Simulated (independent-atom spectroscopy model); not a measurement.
Simulated for a thin foil from relativistic binary-encounter-Bethe cross sections with tabulated yields, Coster-Kronig feeding and branching; no absorption or detector response. Only a fixed set of main lines is modelled (Kα, Kβ; from Sc Lℓ, Lη, Lα, Lβ1-4,6,15, Lγ1-3; from Gd Mα and Mβ, which are rough), and Siegbahn partners within 80 eV are merged at their weighted mean. Lines under 0.5 % are left out. Conditions: 200 keV beam, spectrum up to 20 keV.

Question: Every element of the compound shows at least one peak. Which elements are present, and in what ratio?

```tsv
energy (keV)	relative intensity
1.037	3.1
1.068	1.2
1.188	64.0
1.219	27.1
1.291	3.5
2.050	100.0
2.127	46.6
3.954	2.3
4.331	0.73
4.465	58.8
4.827	26.2
4.897	10.3
4.994	0.51
5.157	9.3
5.531	4.2
5.804	2.4
8.266	3.2
9.362	6.6
9.443	57.8
9.876	53.8
9.975	0.64
10.840	0.78
10.854	3.0
10.980	7.7
11.071	23.6
11.235	3.6
11.248	11.9
12.942	4.6
13.273	0.77
13.361	0.97
```

In this model the signal per atom, relative to the largest, is 0.640 for the peak at 1.188, 1.00 for the peak at 2.050, 0.588 for the peak at 4.465.

Answer: BaGePt. Assignments: 1.037 Ge Lℓ, 1.068 Ge Lη, 1.188 Ge Lα1,2, 1.219 Ge Lβ1, 1.291 Ge Lβ3,4, 2.050 Pt Mα1,2, 2.127 Pt Mβ, 3.954 Ba Lℓ, 4.331 Ba Lη, 4.465 Ba Lα1,2, 4.827 Ba Lβ1, 4.897 Ba Lβ3,4, 4.994 Ba Lβ6, 5.157 Ba Lβ2,15, 5.531 Ba Lγ1, 5.804 Ba Lγ2,3, 8.266 Pt Lℓ, 9.362 Pt Lα2, 9.443 Pt Lα1, 9.876 Ge Kα1,2, 9.975 Pt Lη, 10.840 Pt Lβ6, 10.854 Pt Lβ4, 10.980 Ge Kβ1,3, 11.071 Pt Lβ1, 11.235 Pt Lβ3, 11.248 Pt Lβ2,15, 12.942 Pt Lγ1, 13.273 Pt Lγ2, 13.361 Pt Lγ3. Intensity over signal per atom gives Ge 64.0/0.640 ≈ 100, Pt 100.0/1.00 ≈ 100, Ba 58.8/0.588 ≈ 100, in the ratio 1 : 1 : 1.
